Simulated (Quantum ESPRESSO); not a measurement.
CsCdCl$_{3}$, space group Pm-3m (No. 221):

```
CdCsCl3
1.0
    5.26440     0.00000     0.00000
    0.00000     5.26440     0.00000
    0.00000     0.00000     5.26440
Cs Cd Cl
1 1 3
Cartesian
  0.00000   0.00000   0.00000
  2.63220   2.63220   2.63220
  0.00000   2.63220   2.63220
  2.63220   0.00000   2.63220
  2.63220   2.63220   0.00000
```
The geometry is a computed Materials Project entry, not a measured one. It is CsCdCl3 in Pm-3m; whether this form has been observed was not checked. Stability against distortions was not tested.

| site | Wyckoff letter | site symmetry |
|---|---|---|
| Cs | a | m-3m |
| Cd | b | m-3m |
| Cl | c | 4/mmm |

Cores are frozen. Against all-electron runs on small test molecules, this scheme's |Vzz| missed by −3 to −9 % on Cl.

Task: Where does symmetry force the field gradient to vanish or to be axial, and what does PBE PAW (JTH datasets; density from pw.x of a modified build of Quantum ESPRESSO, gradients reconstructed from it by a script) give?

Result: 
```tsv
site	by symmetry	Vzz (a.u.)	η_Q
Cs	vanishes (cubic site)	0	–
Cd	vanishes (cubic site)	0	–
Cl	axial, η = 0 (an axis of order 3 or more)	1.430	0.00
```
